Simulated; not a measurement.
HgTe in space group P3_221 (No. 154; Hg on 3a, Te on 3b), PBE (plane waves, PAW), all energies at zero smearing, with the estimated change up to a 700 eV cutoff added, with one set of potentials and settings (totals compare only within such a set). Cell of 6 atoms (3 Hg, 3 Te): -62380.919 eV.

```
element                reference phase  E (eV/atom)
-------  -----------------------------  -----------
Hg       P6_3/mmc, 2 atoms in the cell  -13813.4607
Te         P3_221, 3 atoms in the cell   -6979.9590
```

Formation energy per atom, worked out: (-62380.919 − 3×(-13813.4607) − 3×(-6979.9590))/6 = -0.110 eV/atom (-11 kJ per mol of atoms), at 0 K, without zero-point energy or fitted corrections.

The workflow started from a Materials Project entry (that database holds measured and hypothetical structures alike); the Crystallography Open Database copy checked does not list it. It is not the phase usual at ambient conditions (space group No. 216). The cell was relaxed with PBE under the symmetry of its start; of distortions, only those at the zone centre were tested. The references are the lowest solids computed at this level, not always the standard phases. Scalar-relativistic: spin–orbit coupling is off unless named, which matters more the heavier the elements.

Potentials: the later of the program's two PAW sets.
